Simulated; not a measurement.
# K₄Si₄Ag, settings compared

Launch command:

```bash
dft run input.yaml --threads 1 --pin off --max-ram 2560MiB --backend cpu --events-out ev --progress --plain --runs-dir out
```

Input:

```yaml
crystal:
  lattice:
    - [0.0, 4.226451, 0.0]
    - [5.463402, -2.113226, 0.0]
    - [-2.141753, 2.113226, -9.169961]
  atoms:
    - { symbol: K, position: [0.10824, 0.83548, 0.619] }
    - { symbol: K, position: [0.89176, 0.16452, 0.381] }
    - { symbol: K, position: [0.75394, 0.34985, 0.84197] }
    - { symbol: K, position: [0.24606, 0.65015, 0.15803] }
    - { symbol: Ag, position: [0.0, 0.0, 0.0] }
    - { symbol: Si, position: [0.384, 0.3815, 0.6135] }
    - { symbol: Si, position: [0.616, 0.6185, 0.3865] }
    - { symbol: Si, position: [0.4622, 0.7747, 0.8503] }
    - { symbol: Si, position: [0.5378, 0.2253, 0.1497] }
  symmetry: { tolerance: 0.0003 }
kpoints:
  mp_grid: { grid: [5, 5, 5], shift: [0, 0, 0] }
magnetization:
  spin_polarized: false
scf:
  occupations: { method: fermi_dirac }
hamiltonian:
  pseudopotentials: { kind: paw }
  xc: pbe
basis:
  ecutwfc: 420
output:
  forces: true
  stress: true
  eigenvalues: true
```

Origin of the cell: a known structure type with other elements, at an estimated volume, so it need not be a known compound.

The smearing width isn't typed, so it takes its default of 0.1 eV.

Output of this run (shortened):

```
Pseudopotentials: kind: paw
Pseudopotential: K, paw, valence charge 9, recommended cutoff 420 eV (normal), K.paw
Pseudopotential: Ag, paw, valence charge 19, recommended cutoff 420 eV (normal), Ag.paw
Pseudopotential: Si, paw, valence charge 4, recommended cutoff 420 eV (normal), Si.paw
Functional definition: PBE
  exchange = pbe_x(kappa = kappa, mu = beta*pi^2/3)
  correlation = pbe_c(beta = beta)
Crystal: 9 atoms, lattice volume = 211.742 Å³
Basis set: ecut = 420 eV, 4125 PW (Γ), exchange–correlation on 60×80×144 points (8 copies of the dense FFT grid, shifted against one another)
Bands: 45, of which v1, the nominal top of the filled ones, is band 36 counted from 1 (35 counted from 0)
Symmetry: 4 space group operations
Space group: C2/m (ITA 12), of the structure as read, at distance tolerance 1.8e-3 Å
[… 7 lines left out …]
Initial density: superposition of atomic densities (neutral atoms: chi_scale 0, normalization atom), corrected by the library's trained network
Functional: x = pbe(κ = 0.804, μ = 0.219515), c = pbe(β = 0.066725)
SCF iter   1: F=—  HF=-16280.395829 eV  Δρ=2.29e-3  dr2=4.19e-2
SCF iter   2: F=—  HF=-16280.396514 eV  Δρ=1.42e-3  dr2=1.90e-2
SCF iter   3: F=—  HF=-16280.395058 eV  Δρ=2.65e-4  dr2=2.71e-4
SCF iter   4: F=—  HF=-16280.395079 eV  Δρ=1.08e-4  dr2=9.26e-5
SCF iter   5: F=—  HF=-16280.395264 eV  Δρ=4.33e-5  dr2=1.54e-5
SCF iter   6: F=—  HF=-16280.395262 eV  Δρ=2.64e-5  dr2=2.85e-6
SCF iter   7: F=—  HF=-16280.395262 eV  Δρ=9.34e-6  dr2=3.09e-7
SCF iter   8: F=-16280.395262 eV  HF=-16280.395262 eV  Δρ=2.43e-6  dr2=3.15e-8
SCF 1 converged in 8 iterations: F = -16280.395262 eV  dr2 = 3.15e-8
SCF converged after 8 iterations
Free energy (F): -16280.395262 eV
Harris-Foulkes:  -16280.395262 eV  (|F-HF|=7.82e-9)
Internal energy: -16280.171829 eV  (E = F + TS)
E sigma→0 (E₀):  -16280.283545 eV
Entropy (-TS):   -0.223433 eV (-24.826 meV/atom)
Fermi energy:    7.070316 eV
--- Per-component energies (eV) ---
  E_band       = -702.639744
  E_kinetic    = 1709.175680
  E_local      = -6368.327996  (includes V_loc(G=0)·N_el)
  E_nonlocal   = 235.952282
  E_hartree    = 2668.819476
  E_xc         = -947.620185
  E_vxc        = -1083.116247  (∫ρ·V_xc dr)
  E_paw        = -9077.889703  (= ΣΔE_a)
  E_vpaw       = -533.963707  (= ΣTr[D̂ρ^β])
  E_aug_tail   = 0.000333  (compensation charges beyond the density's cutoff)
  E_ewald      = -4500.281717
  E_smearing   = -0.223433  (= −TS)
  Σ components = -16280.395262   (vs F -16280.395262, Δ=0.00e0)
--- Forces (eV/Å), atoms counted from 1 ---
  atom   1  K      0.083731    -0.000000    -0.056797
  atom   2  K     -0.083731     0.000000     0.056797
  atom   3  K     -0.197561     0.000000    -0.264466
  atom   4  K      0.197561    -0.000000     0.264466
  atom   5  Ag     0.000000    -0.000000     0.000000
  atom   6  Si     2.501019    -0.000000     0.149094
  atom   7  Si    -2.501019     0.000000    -0.149094
  atom   8  Si    -0.091033     0.000000     0.014103
  atom   9  Si     0.091033    -0.000000    -0.014103
  max |Σ_I F_I| component: 1.39e-17 eV/Å
--- Stress (GPa, compression-positive) ---
        9.053252      -0.000000       3.958731
       -0.000000       8.609470      -0.000000
        3.958731      -0.000000       4.227478
  P = ⅓ Tr σ = 7.2967 GPa (72.967 kbar)
```

The same input was run again with these changes:

1. `scf.mixing.preconditioner` default → kerker
2. `basis.ecutrho_ratio` default → 9
3. `scf.mixing.algorithm` default → anderson; `scf.mixing.beta` default → 0.5
4. `basis.ecutwfc` 420 → "30 meV"; `scf.max_iter` default → 80

```tsv
run	end	SCF iterations	P (GPa)	max force component (eV/Å)	gap on mesh (eV)	moment (μB)	ΔE(σ→0) (meV/atom)
base	converged	8	7.30	2.501	–	–	0
1	converged	8	7.30	2.501	–	–	0.00
2	converged	8	7.30	2.501	–	–	0.00
3	converged	9	7.30	2.501	–	–	0.00
4	input refused	0	–	–	–	–	–
```

Energies are compared only where functional, datasets, charge and starting cell are the same.

Caveats of the base run: no moments, though an odd count or open d shells may carry them; the k mesh is coarse if the cell is a metal.

Time of the base run: 20 s on 1 thread of Arm Neoverse V1, with other jobs on the host, peak memory 0.58 GiB, from the program's own first density.
